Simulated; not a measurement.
## A plane-wave run on LaSb

The input, for the program (plane waves, PAW):

```yaml
crystal:
  lattice:
    - [0.0, 3.154283, 3.154283]
    - [3.154283, 0.0, 3.154283]
    - [3.154283, 3.154283, 0.0]
  atoms:
    - { symbol: La, position: [0.0, 0.0, 0.0] }
    - { symbol: Sb, position: [0.5, 0.5, 0.5] }
  symmetry: { tolerance: 0.0003 }
kpoints:
  mp_grid: { grid: [9, 9, 9], shift: [0, 0, 0] }
  band_path:
    path:
      - [0.0, 0.0, 0.0]
      - [0.5, 0.0, 0.5]
      - [0.625, 0.25, 0.625]
      - [0.375, 0.375, 0.75]
      - [0.0, 0.0, 0.0]
      - [0.5, 0.5, 0.5]
      - [0.5, 0.25, 0.75]
      - [0.5, 0.0, 0.5]
    npoints: 8
magnetization:
  spin_polarized: false
scf:
  occupations: { method: fermi_dirac, width: 0.0205 }
  lower_state_search: "off"
  max_iter: 200
hamiltonian:
  pseudopotentials: { kind: paw }
  xc: r2scan
basis:
  ecutwfc: 500
  fft_grid_basis: typed
output:
  forces: true
  stress: true
  eigenvalues: true
  bader: true
  populations: true
  elf: true
  write_potential: true
  volumetric_format: npy
  dos:
    e_range: [-12, 8]
    de: 0.05
    projected: { site_lists: { La: [La], Sb: [Sb] } }
checkpoint:
  read: saved_state
```

The saved state is an earlier solution for the same cell, perhaps on another mesh. 

Output (shortened):

```
SCF iter   1: F=-12766.6824 eV  Δρ=5.33e-4  dr2=1.81e-4  dr2_τ=1.40e-2
SCF iter   2: F=-12766.6839 eV  Δρ=2.67e-4  dr2=3.93e-5  dr2_τ=5.47e-6
SCF iter   3: F=-12766.6839 eV  Δρ=1.39e-4  dr2=5.31e-6  dr2_τ=1.12e-6
SCF iter   4: F=-12766.6839 eV  Δρ=2.56e-5  dr2=2.89e-7  dr2_τ=8.85e-8
SCF iter   5: F=-12766.6839 eV  Δρ=8.39e-6  dr2=3.27e-8  dr2_τ=2.38e-9
Free energy (F): -12766.6839 eV
Harris-Foulkes:  -12766.6839 eV  (|F-HF|=2.41e-8)
Internal energy: -12766.6835 eV  (E = F + TS)
E sigma→0 (E₀):  -12766.6837 eV
Entropy (-TS):   -0.0004 eV (-0.213 meV/atom)
Fermi energy:    10.7019 eV
--- Per-component energies (eV) ---
  E_band       = -198.4233
  E_kinetic    = 402.6887
  E_local      = -1973.0089  (includes V_loc(G=0)·N_el)
  E_nonlocal   = 458.2955
  E_hartree    = 868.5377
  E_xc         = -261.6738
  E_vxc        = -265.7659  (∫ρ·V_xc dr)
  E_paw        = -10041.2013  (= ΣΔE_a)
  E_vpaw       = -572.6588  (= ΣTr[D̂ρ^β])
  E_aug_tail   =  0.0000  (compensation charges beyond the density's cutoff)
  E_vtau       = 14.9426  (kinetic-family band-sum trace: ∫τ·v_τ [+ j·A + Jᵃ·Aᵃ] dr)
  E_ewald      = -2220.8960
  E_core_change = 0.5745  (= ΣΔE_core)
  E_smearing   = -0.0004  (= −TS)
--- Forces (eV/Å), atoms counted from 1 ---
  atom   1  La     0.0000     0.0000     0.0000
  atom   2  Sb     0.0000     0.0000     0.0000
--- Stress (GPa, compression-positive) ---
        8.3064       0.0000       0.0000
        0.0000       8.3064       0.0000
        0.0000       0.0000       8.3064
  P = ⅓ Tr σ = 8.3064 GPa (83.064 kbar)
--- Löwdin populations: 2 sites ---
  site symbol       q [e]
     0     La     10.7475
     1     Sb     15.2256
  spilling = 0.0010 (of n_electrons = 26.0000)
```

Total energies depend on the potentials used, so only differences within one code and one set of settings carry meaning.

Origin: a known structure type with other elements, at an estimated volume, so it need not be a known compound. Caveats: f levels without a U or exact exchange are poorly placed.

The run behind this (2 atoms in its input) took 16 s (wall time) on one thread (processor not recorded). The program was a development build.
